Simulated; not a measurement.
# antiNiAs-structured CmC

The computed numbers are results of PBE, scalar-relativistic (collinear spin) in a plane-wave PAW code at 420 eV, 4×4×4 k-mesh, Gaussian smearing of 0.05 eV; PAW files: the program's generated set soft_2.

```xyz
16
Lattice="7.0118 0.0000 0.0000 -3.5059 6.0724 0.0000 0.0000 0.0000 6.0754" Properties=species:S:1:pos:R:3 pbc="T T T"
Cm    0.0000    2.0241    1.5188
Cm    1.7530    1.0121    4.5565
C     0.0000    0.0000    0.0000
C     0.0000    0.0000    3.0377
Cm   -1.7530    5.0603    1.5188
Cm    0.0000    4.0483    4.5565
C    -1.7530    3.0362    0.0000
C    -1.7530    3.0362    3.0377
Cm    3.5059    2.0241    1.5188
Cm    5.2589    1.0121    4.5565
C     3.5059    0.0000    0.0000
C     3.5059    0.0000    3.0377
Cm    1.7530    5.0603    1.5188
Cm    3.5059    4.0483    4.5565
C     1.7530    3.0362    0.0000
C     1.7530    3.0362    3.0377
```

The cell came from substitution into a structure type; whether the compound takes it is for experiment to say.

Starting moments: Cm 6.7 μB on each such atom, all parallel.

The run ends ferromagnetic, with site spin moments Cm 6.10; C -0.52 μB.

The cell above (space group P6_3/mmc at a tolerance of 0.05 Å) comes from a relaxation within its symmetry on a finer mesh. All atoms were then moved at random (spread 0.05 Å) and the cell was relaxed without symmetry at fixed volume.

A non-hydrostatic stress of up to 0.3 GPa remains in this cell.

Task: Is the structure a local minimum under this test?

Result: Nothing lower is found: the energy ends within 0.1 meV/atom of the undisturbed cell, though at a tolerance of 0.05 Å the end reads as Pbcm, so the landscape is flat or the relaxation stopped short. The test covers only distortions that fit this cell.

Without a U the 5f levels of Cm lie too near the Fermi level, so their share of the states there, and what hangs on it, is overstated. No spin–orbit coupling, a notable omission for heavy elements. Site moments are of spin, integrated over atomic spheres. Only parallel moments were tried, so the real magnetic order may be another. The k-mesh is coarse, so small energy differences aren't converged.

The open shells may stand above their lowest state.

Wall time of the runs with 16 atoms in the input, where recorded: PBE single point, 65 s; PBE fixed-volume relaxation, 21 min. They ran on 2 threads (processor not recorded). Each time covers all that its run computed. The program was a development build.
